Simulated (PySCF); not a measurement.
A molecule has these computed properties:

| Quantity | Result |
|---|---|
| mean static polarisability (ωB97X/def2-TZVPD, PySCF; gas phase, geometry r2SCAN-D4/def2-TZVP) | 33.6 bohr³ |
| mean static polarisability (PBE/def2-TZVPD, PySCF; gas phase, geometry r2SCAN-D4/def2-TZVP) | 34.8 bohr³ |
| highest occupied level (PBE/def2-TZVPD, PySCF; gas phase, geometry r2SCAN-D4/def2-TZVP) | -14.56 eV |
| highest occupied level (PBE0/def2-TZVPD, PySCF; gas phase, geometry PBE0-D3(BJ)/def2-TZVP) | -16.22 eV |
| orbital gap (PBE/def2-TZVPD, PySCF; gas phase, geometry r2SCAN-D4/def2-TZVP) | 2.43 eV |
| orbital gap (ωB97X/def2-TZVPD, PySCF; gas phase, geometry r2SCAN-D4/def2-TZVP) | 9.42 eV |
| highest occupied level (ωB97X/def2-TZVPD, PySCF; gas phase, geometry r2SCAN-D4/def2-TZVP) | -18.53 eV |
| mean static polarisability (PBE0/def2-TZVPD, PySCF; gas phase, geometry PBE0-D3(BJ)/def2-TZVP) | 33.1 bohr³ |
| orbital gap (PBE0/def2-TZVPD, PySCF; gas phase, geometry PBE0-D3(BJ)/def2-TZVP) | 4.86 eV |

Task: Identify it.
A) HNaO (SMILES [OH][Na])
B) C2H2F+ (SMILES C=[C+]F)
C) H4F2W (SMILES [F][WH4][F])
D) FO2W+ (SMILES [O]=[W+](=[O])[F])

Result: D, FO2W+ (SMILES [O]=[W+](=[O])[F]). The others differ: HNaO (SMILES [OH][Na]) has highest occupied level -3.79 eV (PBE/def2-TZVPD, PySCF; gas phase, geometry ωB97X-D3(BJ)/def2-TZVPD) and highest occupied level -7.79 eV (ωB97X/def2-TZVPD, PySCF; gas phase, geometry ωB97X-D3(BJ)/def2-TZVPD); C2H2F+ (SMILES C=[C+]F) has mean static polarisability 21.0 bohr³ (PBE/def2-TZVPD, PySCF; gas phase, geometry PBE-D3(BJ)/def2-TZVP) and orbital gap 3.44 eV (PBE/def2-TZVPD, PySCF; gas phase, geometry PBE-D3(BJ)/def2-TZVP); H4F2W (SMILES [F][WH4][F]), at a geometry that is not a minimum, has highest occupied level -6.79 eV (PBE/def2-TZVPD, PySCF; gas phase, geometry PBE0-D3(BJ)/def2-TZVP) and mean static polarisability 52.2 bohr³ (PBE/def2-TZVPD, PySCF; gas phase, geometry PBE0-D3(BJ)/def2-TZVP).
